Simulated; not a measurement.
With plane-wave PAW r²SCAN, H in the hexagonal phase (P6_3/mmc; H on 4f) relaxes to a = 5.217 Å, c = 7.489 Å.

The Kohn–Sham gap is 11.24 eV (smallest direct gap 11.24 eV). The valence maximum lies on the Γ–M line, 25 % of the way from Γ and the conduction minimum at Γ.

The cell was relaxed with r²SCAN under the symmetry of its start. The substance is a gas or liquid at ambient conditions; this is its low-temperature solid. A crystal of weakly bound units computed without a dispersion correction: the cell and the soft elastic constants depend strongly on that.

Potentials: the later of the program's two PAW sets.
